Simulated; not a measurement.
RbH:
```
RbH
1.0
    0.00000     2.96278     2.96278
    2.96278     0.00000     2.96278
    2.96278     2.96278     0.00000
Rb H
1 1
Direct
  0.50000   0.50000   0.50000
  0.00000   0.00000   0.00000
```

Tensor components refer to the Cartesian frame of this cell.

Question: Give the high-frequency dielectric tensor and the Born effective charge tensors of the independent atoms from DFPT, PBEsol (plane waves, PAW).

Answer: 
ε∞:
```
2.96  0.00  0.00
0.00  2.96  0.00
0.00  0.00  2.96
```
Z* of atom 1 (Rb), rows: field, columns: displacement, in e:
```
1.03  0.00  0.00
0.00  1.03  0.00
0.00  0.00  1.03
```
Z* of atom 2 (H), rows: field, columns: displacement, in e:
```
-1.03   0.00   0.00
 0.00  -1.03   0.00
 0.00   0.00  -1.03
```

Static charges for comparison (Bader): Rb1 +0.73, H2 -0.73 e. Born charges measure polarisation by displacement and can exceed these by far.

Space group Fm-3m (rock salt). The workflow started from a Materials Project entry (that database holds measured and hypothetical structures alike); the Crystallography Open Database files this formula in space group No. 225, but the cells were not matched. Its standing as an ambient phase is unchecked. The PBEsol relaxation kept the symmetry of its start; its stability against distortions is not shown here. Scalar-relativistic: spin–orbit coupling is off unless named, which matters more the heavier the elements.

Potentials: the later of the program's two PAW sets.
